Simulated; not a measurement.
An unnamed-code run. Input:

Unnamed-code input:
```yaml
crystal:
  lattice:
    - [4.5556524922, 0.0, 0.0]
    - [0.0, 4.5556524922, 0.0]
    - [0.0, 0.0, 3.0121996727]
  atoms:
    - { symbol: Mg, position: [0.5, 0.5, 0.5] }
    - { symbol: Mg, position: [0.0, 0.0, 0.0] }
    - { symbol: F, position: [0.697020138, 0.697020138, 0.0] }
    - { symbol: F, position: [0.302979862, 0.302979862, 0.0] }
    - { symbol: F, position: [0.802979862, 0.197020138, 0.5] }
    - { symbol: F, position: [0.197020138, 0.802979862, 0.5] }
kpoints:
  mp_grid: { grid: [6, 6, 9] }
  band_path:
    path:
      - [[0.0, 0.0, 0.0], [0.0, 0.5, 0.0], [0.5, 0.5, 0.0], [0.0, 0.0, 0.0], [0.0, 0.0, 0.5], [0.0, 0.5, 0.5], [0.5, 0.5, 0.5], [0.0, 0.0, 0.5]]  # Γ-X-M-Γ-Z-R-A-Z
      - [[0.0, 0.5, 0.0], [0.0, 0.5, 0.5]]  # X-R
      - [[0.5, 0.5, 0.0], [0.5, 0.5, 0.5]]  # M-A
      - [VBM, CBM]
    npoints: 12
basis: { xc_grid: 2 }
hamiltonian:
  xc: lda
  pseudopotentials: { kind: paw }
scf:
  n_extra_bands: 12
  convergence: { dr2_threshold: 0.0000000001 }
  occupations: { method: fixed }
checkpoint: { write: static.run }
output:
  forces: true
  stress: true
  eigenvalues: true
  cutoff_correction: 700 eV
  dos:
    e_range: [-15.0, 12.0]
    de: 0.05
    nscf_kmesh: { grid: [9, 9, 14] }
    projected: { site_lists: { cell: [F, Mg] } }
```

Output (shortened):

```
Pseudopotentials: kind: paw
Pseudopotential: Mg, paw, valence charge 10
Pseudopotential: F, paw, valence charge 7
Functional definition: SPW92
Crystal: 6 atoms, lattice volume = 62.515 Å³
Basis set: ecut = 420 eV, 1203 PW (Γ), exchange–correlation on 64×64×48 points (8 copies of the dense FFT grid, shifted against one another)
Bands: 36, of which v1, the nominal top of the filled ones, is band 24 counted from 1 (23 counted from 0)
Symmetry: 16 space group operations
Space group: P42/mnm (ITA 136), of the structure as read, at distance tolerance 4.0e-5 Å
k-points: 50 of 324
PAW frozen core: Mg, regenerated for the run's functional, and the local potential with it
PAW frozen core: F, regenerated for the run's functional, and the local potential with it
Initial wavefunctions: pseudopotential atomic-orbital guess
Eigensolver: davidson
Functional: x = slater, c = lda
SCF iter   1: F=—  HF=-6988.757217 eV  |F-HF|=—  |Δ(HF+E_count)|=         —  Δρ=2.18e-2  dr2=2.00e-1  ethr=1.77e-3  ⟨swp⟩=4.9  Hψ=6704  notcnv=0  defer=486
all-band conjugate gradients solve this SCF's bands
preconditioner: auto → Resta (q_TF=auto, 2.611 Å⁻¹)
SCF iter   2: F=—  HF=-6988.688131 eV  |F-HF|=—  |Δ(HF+E_count)|=   6.91e-2  Δρ=5.19e-3  dr2=4.59e-3  ethr=4.17e-4  ⟨swp⟩=2.2  Hψ=2810  notcnv=0  defer=486
SCF iter   3: F=—  HF=-6988.685769 eV  |F-HF|=—  |Δ(HF+E_count)|=   2.36e-3  Δρ=2.09e-3  dr2=1.36e-3  ethr=9.55e-6  ⟨swp⟩=2.0  Hψ=2728  notcnv=0  defer=497
SCF iter   4: F=—  HF=-6988.685280 eV  |F-HF|=—  |Δ(HF+E_count)|=   4.89e-4  Δρ=3.42e-4  dr2=4.17e-5  ethr=2.83e-6  ⟨swp⟩=2.1  Hψ=1840  notcnv=0  defer=408
SCF iter   5: F=—  HF=-6988.685276 eV  |F-HF|=—  |Δ(HF+E_count)|=   4.51e-6  Δρ=5.32e-5  dr2=6.59e-7  ethr=8.69e-8  ⟨swp⟩=2.8  Hψ=2756  notcnv=0  defer=318
SCF iter   6: F=—  HF=-6988.685275 eV  |F-HF|=—  |Δ(HF+E_count)|=   1.15e-6  Δρ=1.13e-5  dr2=5.31e-8  ethr=1.37e-9  ⟨swp⟩=2.0  Hψ=2687  notcnv=0  defer=313
SCF iter   7: F=—  HF=-6988.685275 eV  |F-HF|=—  |Δ(HF+E_count)|=   3.13e-8  Δρ=2.01e-6  dr2=1.79e-9  ethr=1.11e-10  ⟨swp⟩=2.0  Hψ=2544  notcnv=0  defer=313
SCF iter   8: F=-6988.685275 eV  HF=-6988.685275 eV  |F-HF|=1.36e-11  |Δ(HF+E_count)|=  6.77e-10  Δρ=1.80e-7  dr2=1.22e-11  ethr=1.00e-12  ⟨swp⟩=11.3  Hψ=10871  notcnv=0
SCF 1 converged in 8 iterations: F = -6988.685275 eV  dr2 = 1.22e-11
NSCF: frozen V_eff on 40 k-points
NSCF: frozen V_eff on 40 k-points
NSCF: frozen V_eff on 22 k-points
NSCF: frozen V_eff on 5 k-points
NSCF: frozen V_eff on 5 k-points
NSCF: frozen V_eff on 5 k-points
NSCF: frozen V_eff on 5 k-points
NSCF: frozen V_eff on 5 k-points
NSCF: frozen V_eff on 124 k-points
NSCF: frozen V_eff on 120 k-points
SCF converged after 8 iterations
Free energy (F): -6988.685275 eV
Harris-Foulkes:  -6988.685275 eV  (|F-HF|=1.36e-11)
Internal energy: -6988.685275 eV  (E = F + TS)
E sigma→0 (E₀):  -6988.685275 eV
Estimated correction to a cutoff of 700 eV: -0.030169 eV
Fermi energy:    2.461847 eV
--- Per-component energies (eV) ---
  E_band       = -809.215862
  E_kinetic    = 982.732849
  E_local      = -5224.136307  (includes V_loc(G=0)·N_el)
  E_nonlocal   = 494.990418
  E_hartree    = 1872.835743
  E_xc         = -373.011350
  E_vxc        = -483.302956  (∫ρ·V_xc dr)
  E_paw        = -1293.249273  (= ΣΔE_a)
  E_vpaw       = -325.179185  (= ΣTr[D̂ρ^β])
  E_aug_tail   = 0.007934  (compensation charges beyond the density's cutoff)
  E_ewald      = -3449.609254
  E_core_change = 0.753966  (= ΣΔE_core)
  E_smearing   =  0.000000  (= −TS)
  E_closure    =  0.000000  (closes the sum)
  Σ components = -6988.685275   (vs F -6988.685275, Δ=0.00e0)
  [band-id]    e_kinetic+e_local+e_nonlocal+2·e_hartree+e_vxc+e_vpaw+e_augmentation_tail = -809.215761   (vs E_band -809.215862, Δ=1.01e-4)
--- Forces (eV/Å), atoms counted from 1 ---
  atom   1  Mg     0.00000000     0.00000000     0.00000000
  atom   2  Mg     0.00000000     0.00000000     0.00000000
  atom   3  F     -0.00022309    -0.00022309     0.00000000
  atom   4  F      0.00022309     0.00022309     0.00000000
  atom   5  F      0.00022309    -0.00022309     0.00000000
  atom   6  F     -0.00022309     0.00022309     0.00000000
  max |Σ_I F_I| component: 5.96e-19 eV/Å
--- Stress (GPa, compression-positive) ---
       -0.015019       0.000000       0.000000
        0.000000      -0.015019       0.000000
        0.000000       0.000000      -0.021671
  P = ⅓ Tr σ = -0.0172 GPa (-0.172 kbar)
  The stress holds the Pulay correction. Without it, at fixed plane waves, as pw.x and ABINIT print it: P = -1.0326 GPa
  The stress includes an estimate of the error left by incomplete SCF convergence (largest component 0.0001 GPa).
--- Band table (eV; the first three rows and the last of 50) ---
  k-point 0: bands = ["-67.3182", "-67.3169", "-34.7819", "-34.7819", "-34.7539", "-34.7539", "-34.7512", "-34.7464", "-18.1002", "-17.1191", "-17.1191", "-17.0504", "-1.8735", "-0.3019", "0.2293", "0.2293", "0.4360", "0.4660", "1.1588", "1.1588", "1.7119", "2.1318", "2.1318", "2.4618", "9.5536", "14.6109", "14.6109", "15.9881", "16.8022", "18.3903", "18.4670", "21.0743", "21.0743", "22.1015", "24.1118", "24.4924"]
  k-point 1: bands = ["-67.3178", "-67.3166", "-34.7801", "-34.7801", "-34.7576", "-34.7537", "-34.7537", "-34.7532", "-18.0459", "-17.1113", "-17.1113", "-17.0553", "-1.7894", "-0.2106", "0.2693", "0.2693", "0.3046", "0.4210", "1.0414", "1.0414", "1.4566", "2.0858", "2.0858", "2.3955", "9.9366", "14.8985", "14.8985", "16.1753", "16.8199", "18.4247", "18.5573", "21.0730", "21.0730", "21.5750", "22.4707", "24.2621"]
  k-point 2: bands = ["-67.3168", "-67.3158", "-34.7752", "-34.7752", "-34.7739", "-34.7704", "-34.7537", "-34.7537", "-17.8960", "-17.0913", "-17.0913", "-17.0795", "-1.5556", "0.0037", "0.0511", "0.2652", "0.3460", "0.3460", "0.7978", "0.7978", "0.8781", "1.9533", "1.9533", "2.1947", "10.9200", "15.6409", "15.6409", "16.3998", "16.8882", "18.3505", "19.0444", "20.5962", "20.6027", "21.0298", "21.0298", "23.1578"]
  k-point 49: bands = ["-67.3146", "-67.3146", "-34.8034", "-34.8034", "-34.7645", "-34.7645", "-34.7555", "-34.7555", "-17.3043", "-17.3043", "-17.1078", "-17.1078", "-1.5276", "-1.5276", "-0.7987", "-0.7987", "0.9132", "0.9132", "0.9953", "0.9953", "1.7957", "1.7957", "1.9454", "1.9454", "15.5050", "15.5050", "15.8173", "15.8173", "17.1477", "17.1477", "17.6971", "17.6971", "20.3875", "20.3875", "21.1245", "21.1245"]
  band table: 36 of 36 bands, residual norms ≤ 1.0e-3 eV
```

Cost: roughly 13 core-seconds on shared cores.

Space group P4_2/mnm (rutile). The LDA relaxation kept the symmetry of its start.

Potentials: the later of the program's two PAW sets.

The unnamed code is a plane-wave DFT program.
